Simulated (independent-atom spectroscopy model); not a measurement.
Electron backscattering and penetration of LuAl₂Ge₂

Material: LuAl₂Ge₂, density 6.266 g/cm³ (from a cell in the Crystallography Open Database). Simulated by single-scattering Monte Carlo in a thick homogeneous target (6000 tracks per energy, so values carry statistical noise): Dirac partial-wave elastic cross sections of free atoms and continuous slowing down by the Joy-Luo formula, without straggling or secondary electrons. Tracks are followed down to 3 % of the beam energy or 100 eV, whichever is larger.

Input settings:

```yaml
task: "sem"
elements: ["Lu", "Al", "Ge"]
counts: [1, 2, 2]
density: 6.266   # g/cm^3
beam_energy: [2, 5, 50]   # keV
tilt: 0   # deg
```

Beam tilt 0° from the normal.

| beam (keV) | backscatter coefficient | mean exit energy / beam energy | depth holding 99 % of tracks (nm) | median deposition depth (nm) | radius holding 90 % of exits (nm) |
| --- | --- | --- | --- | --- | --- |
| 2 | 0.35 | 0.70 | 49 | 14 | 22 |
| 5 | 0.35 | 0.71 | 170 | 52 | 88 |
| 50 | 0.38 | 0.72 | 6700 | 2000 | 3800 |

Run: 1.9 s of CPU time on 1 thread of Intel(R) Xeon(R) Processor @ 2.60GHz (shared host), peak memory 0.87 GiB.
